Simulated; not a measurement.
Nb$_{3}$Ir (Cu3Au type, Pm-3m) under volume change, the unnamed program at the PBEsol level (PAW), scaled uniformly.

```tsv
V (Å³/atom)	E − E(relaxed) (meV/atom)	P (GPa)
15.188	109.2	25.23
15.689	46.0	15.50
16.190	?	?
16.691	0.0	0.00
17.191	9.9	-6.18
17.692	?	?
18.193	81.0	-16.07
```

What belongs in the gaps?


- 16.190, E − E(relaxed) (meV/atom): 10.9
- 16.190, P (GPa): 7.16
- 17.692, E − E(relaxed) (meV/atom): 37.7
- 17.692, P (GPa): -11.50

What does a third-order Birch–Murnaghan fit give for V₀, B₀ and B′?

V₀ = 16.69 Å³/atom, B₀ = 222 GPa, B′ = 4.0.

A made-up cell: these elements were put on the sites of a structure type; neither database checked (COD, Materials Project) lists it. COD files the formula under space group No. 223. Its standing as an ambient phase is unchecked. The PBEsol relaxation kept the symmetry of its start. At this level the phase is mechanically unstable. The run is not spin-polarised. Scalar-relativistic: spin–orbit coupling is off unless named, which matters more the heavier the elements.

Potentials: the earlier of the program's two PAW sets. The files were generated under PBE; for other functionals the program regenerates the frozen cores, and for LDA and PBEsol the local potential too.
